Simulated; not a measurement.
The relaxed structure here is a generated cell of ZnS: the first start was made by placing the elements on the sites of a structure type, and the end was not matched to a known phase here, so it may be hypothetical. Known forms of ZnS include space group No. 186, 216.

One stationary structure of ZnS. The numbers are results of r2SCAN (plane waves to 500 eV, PAW, scalar-relativistic), not measurements.

```xyz
8
Lattice="-3.3336 3.3336 3.1961 3.3336 -3.3336 3.1961 3.3336 3.3336 -3.1961" Properties=species:S:1:pos:R:3 pbc="T T T"
S      0.0000     0.0000     4.7942
S      0.0000     0.0000     1.5981
S      3.3336     0.0000     1.5981
S      0.0000     3.3336     1.5981
Zn     4.5552     1.2216     0.0000
Zn     1.2216     2.1120     0.0000
Zn     2.1120     1.2216     3.1961
Zn    -1.2216     2.1120     3.1961
```

Task: Find the space group and the Wyckoff positions (tolerance 0.01 Å).

Result: Space group I4/mcm (No. 140); a = 6.667 Å, b = 6.667 Å, c = 6.392 Å, α = 90.00°, β = 90.00°, γ = 90.00°

```csv
atom,site,symmetry,x,y,z
S,4a,422,0.0000,0.0000,0.2500
S,4b,-42m,0.0000,0.5000,0.2500
Zn,8h,m.2m,0.1832,0.3168,0.0000
```

Task: Give the shortest distances between elements (the closest pairs, up to four, under 3.6 Å).

Result: S–Zn 2.35 Å; S–S 3.20 Å; Zn–Zn 3.44 Å.

* **Volume per atom**: 17.76 Å³
* **Density**: 4.56 g/cm³
* **Band gap**: zero (metallic)
* **Density of states at the Fermi level**: about 0.34 states/eV/atom (0.05 eV Fermi–Dirac broadening, 10×10×10 k-mesh)

No spin polarisation in the result.

The run could not lose the symmetry of its start, so the end can be a saddle point.
